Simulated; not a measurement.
Starting cell, ZrSi2 (C49 type, space group Cmcm):

```
CELL_PARAMETERS angstrom
      1.85229    -7.39763     0.00000
      1.85229     7.39763     0.00000
      0.00000     0.00000     3.67900
ATOMIC_POSITIONS crystal
  Si 0.94686 0.05314 0.75000
  Si 0.05314 0.94686 0.25000
  Si 0.24979 0.75021 0.75000
  Si 0.75021 0.24979 0.25000
  Zr 0.60539 0.39461 0.75000
  Zr 0.39461 0.60539 0.25000
```

Two-dimensional scan of atom 2 (Si, nearest neighbour Si at 2.420 Å; its periodic images, 3.7 Å or more away, move with it): u runs along (1.000, 0.000, 0.000), v along (0.000, 1.000, 0.000) (Cartesian). Cell and other atoms are fixed.

All values below come from PBE (plane waves to 420 eV, PAW, scalar-relativistic). k mesh 10×10×10 (Γ-centred), Fermi-Dirac smearing 0.05 eV. E stands for the smeared free energy. With partly filled bands, energies and forces of such displacements shift with the k mesh and the smearing. Relaxed ZrSi2 has the space group of a phase filed in the COD or a table of measured cells, and wasn't matched to it further. The PAW data are the program's earlier set. ZrSi2 is run without spin polarisation. ZrSi2 was relaxed with its symmetry unable to fall. The last digit holds for this mesh only.

Changes of ΔE (meV/cell) from the point u = 0.000 Å, v = 0.000 Å when one coordinate moves alone (two changes are said to add if the coupling is within 5 % of the smaller one, nearly so within 20 %):

| point | change |
|---|---|
| u = 0.000 Å, v = -0.600 Å | 753.2 |
| u = 0.000 Å, v = -0.400 Å | 406.0 |
| u = 0.000 Å, v = -0.200 Å | 123.1 |
| u = -0.600 Å, v = 0.000 Å | 1604.8 |
| u = -0.400 Å, v = 0.000 Å | 723.5 |
| u = -0.200 Å, v = 0.000 Å | 182.3 |
| u = 0.200 Å, v = 0.000 Å | 182.3 |
| u = 0.400 Å, v = 0.000 Å | 723.5 |
| u = 0.600 Å, v = 0.000 Å | 1604.8 |
| u = 0.000 Å, v = 0.200 Å | 165.6 |
| u = 0.000 Å, v = 0.400 Å | 754.3 |
| u = 0.000 Å, v = 0.600 Å | 1877.4 |

Do the two effects add at u = 0.400 Å, v = -0.400 Å? Give the computed change.

The sum of the single changes is 723.5 + (406.0) = 1129.5; the calculation gives 1321.9, so the coupling contributes 192.4 (over 20 % of the smaller single change, not additive).

Do the two effects add at u = -0.400 Å, v = 0.600 Å? Give the computed change.

The sum of the single changes is 723.5 + (1877.4) = 2600.9; the calculation gives 2485.3, so the coupling contributes -115.6 (under 20 % of the smaller single change, nearly additive).

Do the two effects add at u = -0.600 Å, v = 0.400 Å? Give the computed change.

The sum of the single changes is 1604.8 + (754.3) = 2359.1; the calculation gives 2023.7, so the coupling contributes -335.4 (over 20 % of the smaller single change, not additive).

(A displaced cell: forces are minus the slopes of the energy, force constants its curvatures, and phonons follow from these.)
